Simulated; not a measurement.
Mn₃CuN:
```
CELL_PARAMETERS angstrom
      3.75546     0.00000     0.00000
      0.00000     5.21822     0.00000
      0.00000     0.00000     5.34627
ATOMIC_POSITIONS crystal
  Mn 0.50000 0.25414 0.75824
  Mn 0.50000 0.74586 0.75824
  Mn 0.00000 0.00000 0.47593
  Cu 0.00000 0.00000 0.99598
  N  0.50000 0.00000 0.51160
  Mn 0.50000 0.75414 0.25824
  Mn 0.50000 0.24586 0.25824
  Mn 0.00000 0.50000 0.97593
  Cu 0.00000 0.50000 0.49598
  N  0.50000 0.50000 0.01160
```
The run is spin-polarised.

This is the PBEsol-relaxed structure.

Task: All from plane-wave PAW PBEsol, unless another level is named. Predict the magnetic order.

Result: antiferromagnetic.

Space group Amm2. The first step of the workflow began from a Materials Project structure, measured or hypothetical; the Crystallography Open Database copy checked does not list it. Its standing as an ambient phase is unchecked. The PBEsol relaxation kept the symmetry of its start, as lowered by the spin order; its stability against distortions is not shown here. Magnetic state: antiferromagnetic, chosen from 4 collinear starts compared on coarse meshes (ties went to the first, and starts can fall back to one state), not a proven ground state. No Hubbard U is applied.

Potentials: the later of the program's two PAW sets.
